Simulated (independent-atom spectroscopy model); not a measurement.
**X-ray fluorescence of MgFe₄P₄O₁₆**

Material: MgFe₄P₄O₁₆, density 3.506 g/cm³ (from a DFT-relaxed cell). Calculated with the Sherman equation for a thick sample under monochromatic light: primary fluorescence only, ideal detector. Only a fixed set of main lines is modelled (Kα, Kβ; from Sc Lℓ, Lη, Lα, Lβ1-4,6,15, Lγ1-3; from Gd Mα and Mβ, which are rough), and Siegbahn partners within 80 eV are merged at their weighted mean. Lines under 1 keV or 0.3 % are left out.

Conditions: 40 keV photons, incidence 45°, take-off 45° from the surface.

| energy (keV) | assignment | relative intensity | depth (μm) |
| --- | --- | --- | --- |
| 6.400 | Fe Kα1,2 | 100.0 | 30 |
| 7.058 | Fe Kβ1,3 | 17.6 | 39 |

The depth is the 1/e sampling depth of each line in this geometry.

No peak is listed for Mg, P, O: its lines are not excited, lie outside the range or fall under the cut.
